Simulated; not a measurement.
ZrCu:
```
ZrCu
1.0
    3.19203     0.00000     0.00000
    0.00000     3.19203     0.00000
    0.00000     0.00000     3.19203
Zr Cu
1 1
Cartesian
  1.59601   1.59601   1.59601
  0.00000   0.00000   0.00000
```

Relaxed with LDA.

**Question.** Decompose the optical modes at the zone centre into irreducible representations, and say which are infrared and Raman allowed.

**Answer.** Point group m-3m: Γ_opt = T1u. Infrared: T1u. Raman: none.

**Question.** Assign frequencies (DFPT, the unnamed program at the LDA level (PAW)).

**Answer.** T1u 164 cm⁻¹.

Space group Pm-3m (CsCl type). The workflow started from a Materials Project entry (that database holds measured and hypothetical structures alike); the Crystallography Open Database copy checked does not list it. With Zr and Cu taken as one species the cell has the higher symmetry Im-3m, so it may be an ordered model of a mixed-site phase. Whether it is the stable phase at ambient conditions was not checked. The LDA relaxation kept the symmetry of its start; of distortions, only those at the zone centre were tested. The run is not spin-polarised. As this level gives no gap, phonon frequencies hold no LO–TO term and depend on the k-mesh and smearing (Fermi–Dirac, 0.1 eV here).

Potentials: the later of the program's two PAW sets.
